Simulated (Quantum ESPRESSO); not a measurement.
**How field gradients follow strain in NaHF$_{2}$ (R-3m)**

```xyz
4
Lattice="1.6973 0.9799 4.5708 -1.6973 0.9799 4.5708 0.0000 -1.9599 4.5708" Properties=species:S:1:pos:R:3 pbc="T T T"
Na     0.0000     0.0000     0.0000
H      0.0000     0.0000     6.8562
F      0.0000     0.0000     7.9945
F      0.0000     0.0000     5.7180
```
The cell was made here from a computed Materials Project entry: atoms relaxed in the unchanged cell (PBE without dispersion, pw.x of a modified build of Quantum ESPRESSO, symmetry kept). The parent is NaHF2 in R-3m; whether this form has been observed was not checked. Stability against distortions was not tested.

The last row's change in full: strained by +2 % along the unique axis and by -1 % across it, atoms relaxed (PBE, pw.x of Quantum ESPRESSO); the other rows go along the same path.

Method: field gradients by the PAW reconstruction of the field gradient on a scalar-relativistic PBE ground state (Quantum ESPRESSO, JTH datasets), 30 Ha, k-mesh 8×8×8 through Γ. Values are those of the named site's first atom. Cores are frozen. Against all-electron runs on small test molecules, this scheme's |Vzz| missed by −3 to +1 % on H, −6 to +4 % (−29 % in KF) on F. Na had no test against all-electron runs. The structure is static (0 K, no zero-point motion).

```csv
axial strain (%),Vzz Na (a.u.),Vzz H (a.u.),Vzz F (a.u.)
-2,0.075,0.093,1.053
-1,0.062,0.091,1.064
0,0.050,0.089,1.075
+1,0.038,0.087,1.086
+2,0.025,0.085,1.098
```
